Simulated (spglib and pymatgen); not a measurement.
SnS₂: one structure

```
CELL_PARAMETERS angstrom
      3.67585     0.00000     0.00000
     -1.83792     3.18338     0.00000
      0.00000     0.00000    12.33895
ATOMIC_POSITIONS crystal
  Sn 0.33333 0.66667 0.62501
  Sn 0.66667 0.33333 0.12501
  S  0.66667 0.33333 0.74340
  S  0.33333 0.66667 0.24340
  S  0.00000 0.00000 0.00659
  S  0.00000 0.00000 0.50659
```

**Question.** Compute the reciprocal basis b1, b2, b3 (a_i·b_j = 2π δ_ij).

**Answer.** rows in 1/Å:
```
1.7093  0.9869  0.0000
0.0000  1.9737  0.0000
0.0000  0.0000  0.5092
```

Zone volume 1.718 Å⁻³.

**Question.** Reduce the Γ-centred 12×12×4 Monkhorst–Pack mesh by symmetry and time reversal: how many points are left?

**Answer.** 57 of 576.

Structure: Materials Project mp-9984, relaxed with DFT. Worked out with spglib and pymatgen to 0.01 Å.
